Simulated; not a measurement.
Consider the following.

AlGa$_{3}$N$_{4}$:
```yaml
crystal:
  lattice:
    - [5.09748, 0.00000, 0.00000]
    - [0.00000, 3.13594, 0.00000]
    - [-0.00340, 0.00000, 5.42744]
  atoms:
    - { symbol: Al, position: [0.00059, 0.50000, 0.66737] }
    - { symbol: Ga, position: [0.49900, 0.50000, 0.33485] }
    - { symbol: Ga, position: [0.49897, 0.00000, 0.83161] }
    - { symbol: Ga, position: [0.99965, 0.00000, 0.16620] }
    - { symbol: N, position: [0.11981, 0.50000, 0.33978] }
    - { symbol: N, position: [0.11789, 0.00000, 0.82670] }
    - { symbol: N, position: [0.62055, 0.00000, 0.16624] }
    - { symbol: N, position: [0.63095, 0.50000, 0.66726] }
```

This is the LDA-relaxed structure. Cartesian axes are those of the cell as given.

Question: All from the unnamed program at the LDA level (PAW), unless another level is named. Estimate the electronic dielectric constant ε∞ (DFPT).

Answer: 5.46 (xx), 5.28 (yy), 5.28 (zz).

Question: Give the static dielectric constant ε0 (ions relaxed, cell fixed).

Answer: 10.3 (xx), 9.24 (yy), 9.26 (zz).

Question: Next, the Born charges (a third of the trace)?

Answer: Al +2.62, Ga +2.60 to +2.62, N -2.66 to -2.57 e.

Space group Pm. The workflow started from a Materials Project entry (that database holds measured and hypothetical structures alike); the Crystallography Open Database copy checked does not list it. With Al and Ga taken as one species the cell has the higher symmetry P6_3mc, so it may be an ordered model of a mixed-site phase. Whether it is the stable phase at ambient conditions was not checked. The cell was relaxed with LDA under the symmetry of its start; phonons on a q-mesh show no instability. Spin–orbit coupling is left out wherever it is not named.

Potentials: the later of the program's two PAW sets.
